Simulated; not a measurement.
# AlBiN$_{2}$: computed property card

AlBiN2:
```
AlBiN2
1.0
    3.28012     0.00000     0.00000
   -1.64006     2.84067     0.00000
    0.00000     0.00000     6.50447
Bi N Al
1 2 1
Direct
  0.33333   0.66667   0.99404
  0.33333   0.66667   0.45520
  0.66667   0.33333   0.81249
  0.66667   0.33333   0.50827
```

Space group P3m1 (No. 156); conventional cell a = b = 3.280 Å, c = 6.504 Å, α = β = 90.00°, γ = 120.00°.

Method: plane-wave PAW PBEsol. The cell and atoms are relaxed at this level. Other levels are named where they apply.

**Cell and energy**

```
Quantity                                                         Value
-----------------------------------------------------  ---------------
Volume per atom                                               15.15 Å³
Density                                                     7.23 g/cm³
Formation energy from the elements (no fitted shifts)  -13 kJ/mol-atom
```

**Electronic structure**

```
Item                                                                         Value
------------------------------------  --------------------------------------------
Electronic character                                             metallic (no gap)
Density of states at the Fermi level  0.10 states/eV per atom (mean over ±0.08 eV)
Gap with spin–orbit coupling                                       none (metallic)
```

**Mechanics**

```
Property                              Result
----------------------------------  --------
Bulk modulus (Birch–Murnaghan fit)  68.1 GPa
Pressure derivative B′                  10.8
```

**Phonons**

```
Item                                           Result
-----------------------------  ----------------------
Highest zone-centre frequency                609 cm⁻¹
Zone-centre stability          no imaginary mode at Γ
```

The start of the workflow was typed in or built on a structure type; neither database checked (COD, Materials Project) lists it. Its standing as an ambient phase is unchecked. Symmetry was held in the PBEsol relaxation. The volume moved by 20 % from the start of the relaxation. As this level gives no gap, phonon frequencies hold no LO–TO term and depend on the k-mesh and smearing (Fermi–Dirac, 0.1 eV here). The references are the lowest solids computed at this level, not always the standard phases (solids in place of the gases). Scalar-relativistic: spin–orbit coupling is off unless named, which matters more the heavier the elements.

Potentials: the earlier of the program's two PAW sets. The files were generated under PBE; for other functionals the program regenerates the frozen cores, and for LDA and PBEsol the local potential too.
